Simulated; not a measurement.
InSi₂B₃ and its competing phases

Method: DFT PBE, scalar-relativistic, plane waves, PAW. Settings: cutoff 420 eV, Γ-centred meshes spaced at most about 0.3 Å⁻¹, and about 0.25 Å⁻¹ or finer for metals (2π included), Gaussian smearing. No spin polarisation.

The zero of energy is the elements' standard structures at the same level; no fitted shifts are applied.

Temperature and zero-point effects are left out.

The competitors are the elements and 4 reference phases of this chemical system (from databases or known types: In3B, InB, SiB3, SiB6), relaxed at the same level; other known phases may be missing.

The candidate was reached from: Ba2H3I type (P-3m1).

Space group P-3m1 (No. 164). a = 2.907 Å, b = 2.907 Å, c = 10.352 Å, α = 90.00°, β = 90.00°, γ = 120.00°
```csv
atom,site,symmetry,x,y,z
In,1a,-3m.,0.0000,0.0000,0.0000
Si,2d,3m.,0.6667,0.3333,0.7313
B,2d,3m.,0.6667,0.3333,0.4331
B,1b,-3m.,0.0000,0.0000,0.5000
```

Task: Into what would it decompose?

Result: Its formation energy is 0.697 eV/atom. The lowest competing mixture at this composition is this:

```json
{"phase": "In", "space group": "-", "source": "element", "share of atoms": "0.1667", "ΔE_f (eV/atom)": "-0.0017"}
{"phase": "Si", "space group": "-", "source": "element", "share of atoms": "0.1667", "ΔE_f (eV/atom)": "-0.0007"}
{"phase": "SiB3", "space group": "Imma (No. 74)", "source": "Materials Project", "share of atoms": "0.6667", "ΔE_f (eV/atom)": "-0.040"}
```

The lowest database cells of In (-0.0017) and Si (-0.0007) lie slightly below the reference, hence the non-zero entries.

The mixture lies at -0.027 eV/atom, and the candidate lies 0.72 eV/atom above it. The candidate matches no cell in the subsets of the Crystallography Open Database and the Materials Project at hand. The margin is far too high for a likely synthesis. It holds B–B nets (shortest 1.82 Å).
